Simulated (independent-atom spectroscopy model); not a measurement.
## Electron backscattering and penetration of GdZrF₇

Material: GdZrF₇, density 4.455 g/cm³ (from a DFT-relaxed cell). Monte Carlo simulation with 6000 electron tracks, free-atom Dirac elastic cross sections and the Joy-Luo stopping power; no straggling, secondaries or channelling.

Beam tilt 30° from the normal.

```
beam (keV)  backscatter coefficient  mean exit energy / beam energy  depth holding 99 % of tracks (nm)  median deposition depth (nm)  radius holding 90 % of exits (nm)
         2                     0.33                            0.68                                 58                            16                                 30
         5                     0.34                            0.70                                220                            65                                130
        10                     0.35                            0.71                                670                           200                                370
```

Run: 0.55 s of CPU time on 1 thread of Intel(R) Xeon(R) Processor @ 2.60GHz (shared host), peak memory 0.87 GiB.
